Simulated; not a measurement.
Data:

AlIr:
```cif
data_AlIr
_chemical_formula_sum 'Ir1 Al1'
_space_group_name_H-M_alt 'P 1'
_space_group_IT_number 1
_cell_length_a 3.57052
_cell_length_b 3.57052
_cell_length_c 3.57052
_cell_angle_alpha 60.000
_cell_angle_beta 60.000
_cell_angle_gamma 60.000
loop_
_space_group_symop_operation_xyz
  'x, y, z'
loop_
_atom_site_label
_atom_site_type_symbol
_atom_site_fract_x
_atom_site_fract_y
_atom_site_fract_z
_atom_site_occupancy
Ir1 Ir 0.00000 0.00000 0.00000 1
Al1 Al 0.50000 0.50000 0.50000 1
```

This is the PBE-relaxed structure.

Task: All from DFT-PBE with PAW potentials, unless another level is named. Give the density of states at the Fermi level.

Result: 0.05 states/eV per atom (mean over ±0.08 eV).

Task: And the formation energy from the elements (no fitted shifts)?

Result: -0.035 eV/atom.

Task: What about the gap with spin–orbit coupling?

Result: about 0.12 eV on the mesh and path.

Space group Fm-3m (rock salt). The start of the workflow was typed in or built on a structure type; neither database checked (COD, Materials Project) lists it. Whether it is the stable phase at ambient conditions was not checked. The PBE relaxation kept the symmetry of its start; whether a distortion lowers the energy is not shown. The run is not spin-polarised. The references are the lowest solids computed at this level, not always the standard phases. Scalar-relativistic: spin–orbit coupling is off unless named, which matters more the heavier the elements.

Potentials: the earlier of the program's two PAW sets.
